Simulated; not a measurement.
Phonons of a relaxed structure of Si₂Mo by density-functional perturbation theory (low response-accuracy setting, no LO–TO term) at Γ and zone-boundary points with q components 0 or ½ of the primitive reciprocal vectors. These are PBE (plane waves to 420 eV, PAW, scalar-relativistic) values and carry that method's errors. Γ-centred k-mesh 20×20×20, Fermi–Dirac smearing 0.05 eV. The values are rounded to 5 cm⁻¹; in metals and narrow-gap cells they move by 10 % and more with mesh and smearing.

```yaml
crystal:
  lattice:
    - [-1.60854, 1.60854, 3.93657]
    - [1.60854, -1.60854, 3.93657]
    - [1.60854, 1.60854, -3.93657]
  atoms:
    - { symbol: Mo, position: [0.00000, 0.00000, 0.00000] }
    - { symbol: Si, position: [0.33511, 0.33511, 0.00000] }
    - { symbol: Si, position: [0.66489, 0.66489, 0.00000] }
```

Space group I4/mmm (No. 139), AFLOW prototype AB2_tI6_139_a_e (C11_b, as in Si2Mo).

| q | wavenumbers (cm⁻¹; i marks imaginary) |
|---|---|
| Γ | 0 (×3), 265 (×2), 310, 320 (×2), 425 |
| N (½, 0, 0) | 180, 200, 250, 260, 280, 285, 295, 390, 420 |
| X (½, ½, 0) | 200, 210, 260, 270, 280, 300, 375, 380, 385 |
| M (½, ½, ½) | 180 (×2), 235 (×2), 250, 305 (×2), 350, 415 |

No instability shows at these points (nothing beyond 15i cm⁻¹, the threshold used here). Other wavevectors were not sampled, so this does not prove stability.

No spin polarisation in the result.
